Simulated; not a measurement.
LaNbO4 in space group I4_1/a (No. 88; La on 4a, Nb on 4b, O on 16f), the unnamed program at the PBEsol level (PAW), all energies at zero smearing, with the estimated change up to a 700 eV cutoff added, with one set of potentials and settings (totals compare only within such a set). Cell of 12 atoms (2 La, 2 Nb, 8 O): -25818.195 eV.

| element | reference phase | E (eV/atom) |
|---|---|---|
| La | P6_3/mmc, 4 atoms in the cell | -6161.2767 |
| Nb | Im-3m, 1 atoms in the cell | -4495.4542 |
| O | C2/m, 4 atoms in the cell, spin-polarised | -558.3554 |

Formation energy per atom, worked out: (-25818.195 − 2×(-6161.2767) − 2×(-4495.4542) − 8×(-558.3554))/12 = -3.157 eV/atom (-305 kJ per mol of atoms), at 0 K, without zero-point energy or fitted corrections.

The first step of the workflow began from a Materials Project structure, measured or hypothetical; the Crystallography Open Database files this formula in space group No. 88, but the cells were not matched. Its standing as an ambient phase is unchecked. Symmetry was held in the PBEsol relaxation. At this level the phase is mechanically unstable. The run is not spin-polarised. The references are the lowest solids computed at this level, not always the standard phases (solids in place of the gases). Scalar-relativistic: spin–orbit coupling is off unless named, which matters more the heavier the elements.

Potentials: the later of the program's two PAW sets.
